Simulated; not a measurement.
CaZrN2:
```
CaZrN2
1.0
    1.65504     0.95554     5.59650
   -1.65504     0.95554     5.59650
    0.00000    -1.91108     5.59650
Ca Zr N
1 1 2
Direct
  0.00000   0.00000   0.00000
  0.50000   0.50000   0.50000
  0.23827   0.23827   0.23827
  0.76173   0.76173   0.76173
```

Relaxed with r²SCAN. Special points in fractions of this cell's reciprocal vectors: Γ (0.000, 0.000, 0.000); T (0.500, 0.500, 0.500); H2 (0.814, 0.186, 0.500); H0 (0.500, -0.186, 0.186); L (0.500, 0.000, 0.000); S0 (0.343, -0.343, 0.000); S2 (0.657, 0.000, 0.343); F (0.500, 0.000, 0.500).

Question: List the band energies nearest the valence-band maximum at these points for plane-wave PAW r²SCAN.

Answer: In eV from the valence-band maximum; about four levels below and three above (degenerate sets whole), none deeper than 8.9 eV; points with the same levels are listed once.

```json
[
 {"k": "Γ", "below": "-3.00 -3.00 -0.26 0.00 0.00", "above": "3.01 3.01 3.39"},
 {"k": "T", "below": "-2.78 -2.78 -2.12 -0.57 -0.57", "above": "3.33 3.33 4.04"},
 {"k": "H2", "below": "-2.76 -2.03 -1.99 -1.49", "above": "3.14 4.20 4.86"},
 {"k": "L", "below": "-2.44 -2.40 -1.70 -1.09", "above": "2.50 3.76 5.39"},
 {"k": "S0", "below": "-2.84 -2.06 -1.98 -1.49", "above": "3.21 4.52 4.55"},
 {"k": "F", "below": "-2.63 -2.17 -0.68 -0.64", "above": "0.83 5.40 5.41"}
]
```

Space group R-3m. The workflow started from a Materials Project entry (that database holds measured and hypothetical structures alike); the Crystallography Open Database copy checked does not list it. Its standing as an ambient phase is unchecked. The r²SCAN relaxation kept the symmetry of its start; its stability against distortions is not shown here. The run is not spin-polarised. Scalar-relativistic: spin–orbit coupling is off unless named, which matters more the heavier the elements.

Potentials: the later of the program's two PAW sets.
